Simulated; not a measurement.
PbS (NiAs type, P6_3/mmc), DFT-r²SCAN with PAW potentials, all energies at zero smearing, with the estimated change up to a 700 eV cutoff added, with one set of potentials and settings (totals compare only within such a set). Cell of 4 atoms (2 Pb, 2 S): -25655.741 eV.

```json
[
 {"element": "Pb", "reference phase": "Fm-3m, 1 atoms in the cell", "E (eV/atom)": "-11920.8594"},
 {"element": "S", "reference phase": "P2/c, 32 atoms in the cell", "E (eV/atom)": "-905.8156"}
]
```

Formation energy per atom, worked out: (-25655.741 − 2×(-11920.8594) − 2×(-905.8156))/4 = -0.598 eV/atom (-58 kJ per mol of atoms), at 0 K, without zero-point energy or fitted corrections.

The workflow started from a Materials Project entry (that database holds measured and hypothetical structures alike); the Crystallography Open Database copy checked does not list it. It is not the phase usual at ambient conditions (space group No. 225). The r²SCAN relaxation kept the symmetry of its start; its stability against distortions is not shown here. The references are the lowest solids computed at this level, not always the standard phases. Scalar-relativistic: spin–orbit coupling is off unless named, which matters more the heavier the elements.

Potentials: the later of the program's two PAW sets.
